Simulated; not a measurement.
BPO4 (I-4), relaxed with PBE (plane waves, PAW): a = 4.436 Å, b = 4.436 Å, c = 6.708 Å, α = 90.00°, β = 90.00°, γ = 90.00°.

| Item | Value |
|---|---|
| gap (eV) | 7.26 |
| ΔH_f (eV/atom) | -2.27 |

Q: The same phase is relaxed and computed with r²SCAN in the same code. What are the cell and these values now?

A: a = b = 4.3515 Å, c = 6.6596 Å, α = β = γ = 90.00°.

- gap (eV) = 8.26
- ΔH_f (eV/atom) = -2.45

Standing as an ambient phase not checked: BPO4, I-4 (B on 2d, P on 2a, O on 8g). All cells were relaxed under the symmetry of their starts (and spin orders); stability against distortions was not tested throughout.

Potentials: the later of the program's two PAW sets.

The program is a plane-wave DFT code.

Formation energies count from the lowest solids of the elements computed at the same level, not from gases.
